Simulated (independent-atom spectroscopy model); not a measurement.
Model calculation of the angle-resolved photoelectron peak ratio of a uniform film on a substrate, with effective attenuation lengths from TPP-2M inelastic mean free paths (nominal band gaps) corrected for elastic scattering by the single-scattering albedo, Dirac-Hartree-Slater cross sections, magic-angle geometry in the dipole approximation. Angles are from the surface normal. Film IrO₂ (11.42 g/cm³) on Al₂O₃ (3.95 g/cm³), photon energy 1486.7 eV, peaks Ir 4d5/2 (film) and Al 2s (substrate).

Attenuation lengths: 1.33 nm for the film peak in the film, 1.48 nm for the substrate peak in the film and 2.81 nm in the substrate.

Q: The model is R = R∞·[1 − exp(−d/(L_f cos θ))]/exp(−d/(L_s cos θ)), with L_f and L_s the lengths of the film and substrate peaks in the film, and R∞ = 4.464 the ratio of the two bulk signals. How thick is the film?

```tsv
emission angle (°)	film/substrate ratio
0	32.7
10	33.9
20	37.9
30	46.6
40	65.3
45	82.8
50	113
55	168
```

A: d = 3.1 nm. At normal emission 1 − exp(−d/L_f) = 0.903 and exp(−d/L_s) = 0.123, which gives R ≈ 32.7.
